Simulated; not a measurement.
**A decomposition energy, worked out: In2GeO2**

All numbers below come from an electronic-structure code, DFT PBE, scalar-relativistic, plane waves, PAW. All cells share a 420 eV cutoff and Γ-centred k meshes spaced at most about 0.3 Å⁻¹ (2π included). No spin polarisation.

Formation energies are uncorrected and refer to the elements' standard structures at the same level (O₂ as a molecule).

These are static total energies at zero pressure. Weakly bound directions are ill-defined at this level, which has no dispersion term (In2GeO2 P3m1).

A trial structure of In2GeO2 (reached from: Sn2Pd2Au type (P3m1); relaxed: space group P3m1 (No. 156), a = 3.596 Å, c = 9.145 Å) has a formation energy of -0.668 eV/atom. At its composition the lowest mixture among the elements and 7 reference phases computed alike (others may be missing) consists of these:

```tsv
phase	source	ΔE_f (eV/atom)
In (solid)	element	-0.002
Ge (solid)	element	-0.003
In2O3 (Ia-3)	Materials Project	-1.556
```

The lowest database cells of In (-0.002) and Ge (-0.003) lie slightly below the reference, hence the non-zero entries.

Task: Write the balanced decomposition and find its energy per atom, per formula unit and per mole of formula units.

Result: Balancing In, Ge and O gives 3 In2GeO2 → 2 In + 3 Ge + 2 In2O3. The left side holds 15 atoms, and the products take 2/15 (In), 3/15 (Ge) and 10/15 (In2O3) of them. The mixture therefore lies at 2/15 × (-0.002) + 3/15 × (-0.003) + 10/15 × (-1.556) = -1.038 eV/atom. The reaction energy is -1.038 − (-0.668) = -0.370 eV/atom. Times 5 atoms that is -1.850 eV per In2GeO2, and times 96.485 it is -178 kJ per mole of In2GeO2. Decomposition is downhill, so the trial structure is unstable against this mixture.
